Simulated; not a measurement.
CaO in space group P6_3/mmc (No. 194; Ca on 2d, O on 2c) under volume change, DFT-PBEsol with PAW potentials, shape and atoms relaxed at each volume.

```json
[
 {"V (Å³/atom)": "14.627", "E − E(relaxed) (meV/atom)": "44.4", "P (GPa)": "10.69", "gap on the k-mesh (eV)": "3.49"},
 {"V (Å³/atom)": "15.109", "E − E(relaxed) (meV/atom)": "18.6", "P (GPa)": "6.54", "gap on the k-mesh (eV)": "3.36"},
 {"V (Å³/atom)": "15.591", "E − E(relaxed) (meV/atom)": "4.4", "P (GPa)": "3.01", "gap on the k-mesh (eV)": "3.25"},
 {"V (Å³/atom)": "16.074", "E − E(relaxed) (meV/atom)": "0.0", "P (GPa)": "-0.01", "gap on the k-mesh (eV)": "3.14"},
 {"V (Å³/atom)": "16.556", "E − E(relaxed) (meV/atom)": "4.0", "P (GPa)": "-2.58", "gap on the k-mesh (eV)": "3.03"},
 {"V (Å³/atom)": "17.038", "E − E(relaxed) (meV/atom)": "15.1", "P (GPa)": "-4.77", "gap on the k-mesh (eV)": "2.92"},
 {"V (Å³/atom)": "17.520", "E − E(relaxed) (meV/atom)": "32.3", "P (GPa)": "-6.64", "gap on the k-mesh (eV)": "2.82"}
]
```

Q: What does a third-order Birch–Murnaghan fit give for V₀, B₀ and B′?

A: V₀ = 16.07 Å³/atom, B₀ = 92.6 GPa, B′ = 4.3.

Q: How does the gap respond to pressure near equilibrium?

A: dE_g/d ln V ≈ -3.7 eV, so dE_g/dP = −(dE_g/d ln V)/B₀ ≈ 40 meV/GPa (for the gap sampled on this mesh).

The workflow started from a Materials Project entry (that database holds measured and hypothetical structures alike); the Crystallography Open Database copy checked does not list it. It is not the phase usual at ambient conditions (space group No. 225). The cell was relaxed with PBEsol under the symmetry of its start; its stability against distortions is not shown here.

Potentials: the later of the program's two PAW sets.
